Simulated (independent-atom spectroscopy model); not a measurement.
Ti₃InC: microprobe k-ratios

Material: Ti₃InC, density 5.912 g/cm³ (from a DFT-relaxed cell). k-ratios are calculated against notional pure-element standards by Monte Carlo with 8000 tracks; absorption is included, secondary fluorescence is not, and H to Be give no line. Absorption of lines under 1 keV comes from tables that are poor there, so their k-ratios are uncertain by tens of per cent; lines near an edge of the matrix are ill-defined too.

Input settings:

```yaml
task: "epma"
elements: ["Ti", "In", "C"]
counts: [3, 1, 1]
density: 5.912   # g/cm^3
beam_energy: 20.0   # keV
take_off_angle: 40   # deg
```

Beam 20 keV at normal incidence, take-off angle 40°.

| line | mass share (%) | k-ratio | k / mass fraction | escaping fraction | mean depth (nm) |
| --- | --- | --- | --- | --- | --- |
| Ti Kα | 53.1 | 0.475 | 0.89 | 0.83 | 430 |
| In Lα | 42.4 | 0.409 | 0.96 | 0.87 | 450 |
| C Kα | 4.4 | 0.0325 | 0.73 | 0.16 | 530 |

Run: 1.1 s of CPU time on 1 thread of Intel(R) Xeon(R) Processor @ 2.60GHz (shared host), peak memory 0.87 GiB. The time includes the standards where they had not yet been cached.
